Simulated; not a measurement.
Mg (space group R-3m)

```yaml
crystal:
  lattice:
    - [1.58503, 0.91512, 7.77780]
    - [-1.58503, 0.91512, 7.77780]
    - [0.00000, -1.83024, 7.77780]
  atoms:
    - { symbol: Mg, position: [0.00000, 0.00000, 0.00000] }
    - { symbol: Mg, position: [0.22204, 0.22204, 0.22204] }
    - { symbol: Mg, position: [0.77796, 0.77796, 0.77796] }
```

Two coordinates are scanned: the volume, and the ratio of the stretch along z (the conventional c axis) to the stretch across it. Atoms keep their fractional coordinates.

Method: PBEsol (plane waves to 420 eV, PAW, scalar-relativistic). k mesh 17×17×17 (Γ-centred), Fermi-Dirac smearing 0.05 eV. Compression counts positive. The atoms are clamped, but the forces on them are only about 0.002 eV/Å at V/V₀ = 0.960 and (c/a)/(c/a)₀ = 0.920, so relaxing them would change little there. With partly filled bands, the response to shear is sensitive to the k mesh, so small differences along c/a are uncertain. Mg was relaxed with its symmetry unable to fall. This structure of Mg comes from the Materials Project and wasn't matched to a measured cell, so whether it has been observed is unchecked; the measured ambient cells at hand have space group No. 194.

Task: Estimate the σzz (GPa) for all points of the grid V/V₀ = 0.960, 0.980, 1.000, 1.020, 1.040 by (c/a)/(c/a)₀ = 0.920, 0.960, 1.000, 1.040, 1.080.

Result: σzz (GPa), with V/V₀ across and (c/a)/(c/a)₀ down:

```csv
(c/a)/(c/a)₀ \ V/V₀,0.960,0.980,1.000,1.020,1.040
0.920,4.7,3.6,2.7,1.8,1.0
0.960,3.2,2.2,1.4,0.6,-0.1
1.000,1.6,0.8,0.0,-0.7,-1.3
1.040,0.0,-0.7,-1.4,-2.0,-2.5
1.080,-1.5,-2.1,-2.6,-3.1,-3.6
```

(A scan under strain: stresses follow from slopes of the energy per volume, elastic moduli from its curvatures.)
